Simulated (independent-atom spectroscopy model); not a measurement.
Calculated for a thin film: kinematic factor at the mean atomic weight, Rutherford cross section in the laboratory frame with L'Ecuyer screening, area = atoms × cross section. Energy loss, isotope splitting and nuclear resonances are left out, resolution is ideal, and atoms about as light as the ion give no peak. Conditions: 2 MeV ⁴He ions, scattering angle 170°.

Q: Which composition gives this spectrum?

```
energy (keV)  relative intensity
         147                0.17
         856                18.7
        1568                37.5
        1741               100.0
```

In this model the signal per atom, relative to the largest, is 0.00171 for the peak at 147, 0.0312 for the peak at 856, 0.375 for the peak at 1568, 1.00 for the peak at 1741.

A. Li₂Zn₂InF₁₂
B. LiZnInF₆
C. Li₂Zn₂In₃F₆
D. Li₂Zn₂In₂F₇

A: B. Assignments: 147 Li, 856 F, 1568 Zn, 1741 In. Intensity over signal per atom gives Li 0.17/0.00171 ≈ 100, F 18.7/0.0312 ≈ 600, Zn 37.5/0.375 ≈ 100, In 100.0/1.00 ≈ 100, in the ratio 1 : 6 : 1 : 1.
